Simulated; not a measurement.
Input and command of a plane-wave DFT calculation:

```yaml
crystal:
  lattice:
    - [-4.6439017996, 4.6439017996, 0.0]
    - [0.0, 4.6439017996, -4.6439017996]
    - [-4.6439017996, 0.0, -4.6439017996]
  atoms:
    - { symbol: W, position: [0.5, 0.0, 0.0] }
    - { symbol: W, position: [0.0, 0.5, 0.5] }
    - { symbol: W, position: [0.0, 0.5, 0.0] }
    - { symbol: W, position: [0.5, 0.0, 0.5] }
    - { symbol: W, position: [0.5, 0.5, 0.0] }
    - { symbol: W, position: [0.0, 0.0, 0.5] }
    - { symbol: "N", position: [0.75, 0.75, 0.75] }
    - { symbol: "N", position: [0.25, 0.25, 0.25] }
    - { symbol: "N", position: [0.25, 0.75, 0.25] }
    - { symbol: Sb, position: [0.75, 0.25, 0.75] }
    - { symbol: "N", position: [0.25, 0.25, 0.75] }
    - { symbol: Sb, position: [0.75, 0.75, 0.25] }
    - { symbol: Sb, position: [0.25, 0.75, 0.75] }
    - { symbol: "N", position: [0.75, 0.25, 0.25] }
basis:
  ecutwfc: 420
kpoints:
  mp_grid: { grid: [6, 6, 6] }
hamiltonian:
  xc: pbesol
scf:
  occupations: { method: gaussian, width: 0.1 }
output:
  forces: true
  stress: true
  eigenvalues: true
relax:
  adjacent_minimum: "off"
  f_tol: 0.015
  max_steps: 60
  cell: { stress_tol: 0.15 }
```

```bash
dft run input.yaml --threads 2 --pin off --max-ram 5120MiB --backend cpu --events-out ev --progress --plain --runs-dir out
```

Processor: Intel(R) Xeon(R) Platinum 8259CL CPU @ 2.50GHz (Skylake/Cascade Lake), 2 threads, on a host shared with other jobs.

Problem. How long does it run, and how much memory does it take?

Solution. About 5.3 min on 2 threads of Intel(R) Xeon(R) Platinum 8259CL CPU @ 2.50GHz (Skylake/Cascade Lake) (shared host), peak memory 0.94 GiB. 
